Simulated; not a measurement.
Al3GaN4:
Space group P3m1 (No. 156); a = 3.130 Å, b = 3.130 Å, c = 10.082 Å, α = 90.00°, β = 90.00°, γ = 120.00°

| atom | site | symmetry | x | y | z |
|---|---|---|---|---|---|
| Ga | 1b | 3m. | 0.3333 | 0.6667 | 0.0057 |
| N | 1b | 3m. | 0.3333 | 0.6667 | 0.2005 |
| Al | 1c | 3m. | 0.6667 | 0.3333 | 0.2579 |
| N | 1c | 3m. | 0.6667 | 0.3333 | 0.4464 |
| Al | 1b | 3m. | 0.3333 | 0.6667 | 0.5048 |
| N | 1b | 3m. | 0.3333 | 0.6667 | 0.6932 |
| Al | 1c | 3m. | 0.6667 | 0.3333 | 0.7513 |
| N | 1c | 3m. | 0.6667 | 0.3333 | 0.9398 |

Relaxed with PBEsol.

Task: Give the optical modes at the zone centre with their infrared activity from DFPT, DFT-PBEsol with PAW potentials.

Result: Transverse frequencies, without the LO–TO term; a row sums one degenerate level.

```tsv
ω (cm⁻¹)	degeneracy	IR ((D/Å)²/amu)	activity	symmetry
131	2	0.01	IR	E
165	2	0.00	IR-inactive	E
218	2	0.01	IR-inactive	E
276	1	0.25	IR	A1
341	1	0.33	IR	A1
488	1	3.27	IR	A1
573	2	25.99	IR	E
594	1	62.10	IR	A1
639	2	0.33	IR	E
645	2	26.84	IR	E
652	2	69.12	IR	E
703	1	0.96	IR	A1
773	1	3.04	IR	A1
806	1	0.00	IR-inactive	A1
```

Task: How high does the top mode go among those that the LO–TO term moves?

Result: 851 cm⁻¹ for q along x, 851 cm⁻¹ for q along y, 854 cm⁻¹ for q along z.

The start of the workflow was typed in or built on a structure type; neither database checked (COD, Materials Project) lists it. Its standing as an ambient phase is unchecked. Symmetry was held in the PBEsol relaxation; its stability against distortions is not shown here.

Potentials: the earlier of the program's two PAW sets. The files were generated under PBE; for other functionals the program regenerates the frozen cores, and for LDA and PBEsol the local potential too.
